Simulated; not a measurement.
AlInZnO4:
```yaml
crystal:
  lattice:
    - [3.24126, 0.00000, 0.00000]
    - [-1.62063, 2.80702, 0.00000]
    - [0.00000, 0.00000, 40.00000]
  atoms:
    - { symbol: O, position: [0.00000, 0.00000, 0.58868] }
    - { symbol: Al, position: [0.33333, 0.66667, 0.42330] }
    - { symbol: O, position: [0.33333, 0.66667, 0.46677] }
    - { symbol: Zn, position: [0.66667, 0.33333, 0.58470] }
    - { symbol: O, position: [0.66667, 0.33333, 0.52425] }
    - { symbol: In, position: [0.00000, 0.00000, 0.50101] }
    - { symbol: O, position: [0.00000, 0.00000, 0.41132] }
```
The layer is periodic in x and y and isolated along z.

Relaxed with PBE. Special points in fractions of this cell's reciprocal vectors: Γ (0.000, 0.000, 0.000); M (0.500, 0.000, 0.000); K (0.333, 0.333, 0.000).

Question: List the band energies nearest the Fermi level at these points for PBE with spin–orbit coupling (plane waves, PAW).

Answer: In eV from the Fermi level; about four levels below and three above (degenerate sets whole), none deeper than 8.9 eV; … stands for higher levels left out; points with the same levels are listed once.

```tsv
k	below	above
Γ	-1.98 -1.98 -0.62 -0.62	0.15 0.15 0.23 0.23
M	-1.68 -1.68 -0.72 -0.72	2.14 2.14 …
K	-2.41 -2.40 -0.60 -0.58	…
```

Space group P3m1 (InGaZnO4 single slab-type). The layer was typed in or built on a layer type; whether it exists free-standing was not checked. The cell was relaxed with PBE under the symmetry of its start; its stability against distortions is not shown here.

Potentials: the later of the program's two PAW sets.
